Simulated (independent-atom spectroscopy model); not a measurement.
Simulated ion backscattering from a thin film (Rutherford cross sections with L'Ecuyer screening, mean atomic weights, no energy loss or resonances); ideal resolution, and atoms about as light as the ion give no peak. Conditions: 0.1 MeV ¹H ions, scattering angle 150°.

**Question.** Which composition gives this spectrum?

```
energy (keV)  relative intensity
        73.1                 9.5
        87.0                44.5
        96.0               100.0
```

In this model the signal per atom, relative to the largest, is 0.0237 for the peak at 73.1, 0.111 for the peak at 87.0, 1.00 for the peak at 96.0.

A. Zr₂Al₃C₄
B. ZrAl₄C₄
C. Zr₃Al₄C₆
D. Zr₂AlC

**Answer.** B. Assignments: 73.1 C, 87.0 Al, 96.0 Zr. Intensity over signal per atom gives C 9.5/0.0237 ≈ 400, Al 44.5/0.111 ≈ 400, Zr 100.0/1.00 ≈ 100, in the ratio 4 : 4 : 1.
